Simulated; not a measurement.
## Energy ranking of BaZrO2 structures

Theory: DFT PBE, scalar-relativistic, plane waves, PAW. Settings: cutoff 420 eV, Γ-centred meshes spaced at most about 0.3 Å⁻¹, and about 0.25 Å⁻¹ or finer for metals (2π included), Gaussian smearing. No spin polarisation.

Formation energies are uncorrected and refer to the elements' standard structures at the same level (O₂ as a molecule).

Temperature and zero-point effects are left out. Larger cells and other orderings weren't all tried, so the list isn't exhaustive.

Invented guesses were relaxed alike, and ends that match in structure were merged. ΔE counts from the first row. Coordination counts O atoms around Ba and Zr (those within 1.25 times the shortest such distance or 1.15 times the sum of covalent radii, 1.27 where that leaves under three). The ends were matched against large subsets of the Crystallography Open Database and the Materials Project, so a missing match doesn't prove that a structure is unreported.

```tsv
#	reached from	type and space group	atoms	Å³/atom	coordination	ΔE (meV/atom)	gap on mesh (eV)	in databases	checks
1	SrFeO2 type (P4/mmm)	P4/mmm (No. 123)	4	17.9	Ba 8, Zr 4	0	0.00	no match	no imaginary mode at Γ (other wave vectors untested)
2	random cell	R-3m (No. 166)	4	22.6	Ba 6, Zr 2	349	0.00	no match	-
3	LuFeC2 type (Amm2), changed on relaxing	Cmmm (No. 65)	4	22.3	Ba 2, Zr 4	373	0.00	no match	-
4	LiVS2 type (P-3m1)	P-3m1 (No. 164)	4	16.0	Ba 6, Zr 6	442	0.00	no match	-
5	CaCdO2 type (P4/mmm)	P4/mmm (No. 123)	4	16.4	Ba 6, Zr 6	745	0.00	no match	-
6	random cell	P4/mmm (No. 123)	4	14.4	Ba 8, Zr 8	792	0.00	no match	-
```

The lowest: Space group P4/mmm (No. 123), tetragonal, a = 4.255 Å, c = 3.948 Å. Ba has 8 O at 2.90 Å and 8 Zr at 3.60 Å; around Zr lie 4 O at 2.13 Å and 8 Ba at 3.60 Å; O is surrounded by 2 Zr at 2.13 Å and 4 Ba at 2.90 Å. Its energy over the elements is −2.66 eV/atom. A negative formation energy is needed for stability but isn't enough: competing phases decide. An observed structure of this formula, if there is one, may be missing.

```
Ba Zr O
1.0
     4.25466    0.00000    0.00000
     0.00000    4.25466    0.00000
     0.00000    0.00000    3.94802
Ba Zr O
1 1 2
Direct
  0.50000 0.50000 0.50000
  0.00000 0.00000 0.00000
  0.50000 0.00000 0.00000
  0.00000 0.50000 0.00000
```

The second: Space group R-3m (No. 166), trigonal, a = 3.918 Å, c = 20.408 Å. Around Ba lie 6 O at 2.68 Å, 6 Ba at 3.92 Å and 6 Zr at 4.08 Å; Zr has 2 O at 1.97 Å, 6 Zr at 3.92 Å and 6 Ba at 4.08 Å; O has 1 Zr at 1.97 Å and 3 Ba at 2.68 Å. Counting O atoms around Ba and Zr, the first has Ba 8, Zr 4 and the second has Ba 6, Zr 2. Shaken at random and relaxed again, row 1 came back. Cells without such a test can be saddle points. Some structure types and database cells were kept out of the candidates from the start, so a known form may be missing.
